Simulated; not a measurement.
## From formation energies to a reaction energy: CdS5

The calculation used DFT PBE, scalar-relativistic, plane waves, PAW. Settings: cutoff 420 eV, Γ-centred meshes spaced at most about 0.3 Å⁻¹, and about 0.25 Å⁻¹ or finer for metals (2π included), Gaussian smearing. No spin polarisation.

Formation energies are uncorrected and refer to the elements' standard structures at the same level.

All energies are static (0 K, no zero-point motion). No dispersion correction is applied, so the spacing and binding between layers, chains or molecules are poorly described (CdS5 P6/mmm). The reference form of S is held partly by dispersion forces, which this level lacks.

A trial structure of CdS5 (reached from: random cell; relaxed: space group P6/mmm (No. 191), a = 5.499 Å, c = 5.001 Å) has a formation energy of 0.304 eV/atom. It holds S–S pairs (shortest 1.93 Å). At its composition the lowest mixture among the elements and 3 reference phases computed alike (others may be missing) consists of these:

```csv
phase,source,ΔE_f (eV/atom)
S (solid),element,-0.001
CdS (P6_3mc),COD,-0.660
```

The lowest database cell of S (-0.001) lies slightly below the reference, hence the non-zero entry.

**Question.** Write the balanced decomposition and find its energy per atom, per formula unit and per mole of formula units.

**Answer.** Balancing Cd and S gives CdS5 → 4 S + CdS. The left side holds 6 atoms, and the products take 4/6 (S) and 2/6 (CdS) of them. The mixture therefore lies at 4/6 × (-0.001) + 2/6 × (-0.660) = -0.221 eV/atom. The reaction energy is -0.221 − (0.304) = -0.525 eV/atom. Times 6 atoms that is -3.150 eV per CdS5, and times 96.485 it is -304 kJ per mole of CdS5. Decomposition is downhill, so the trial structure is unstable against this mixture.
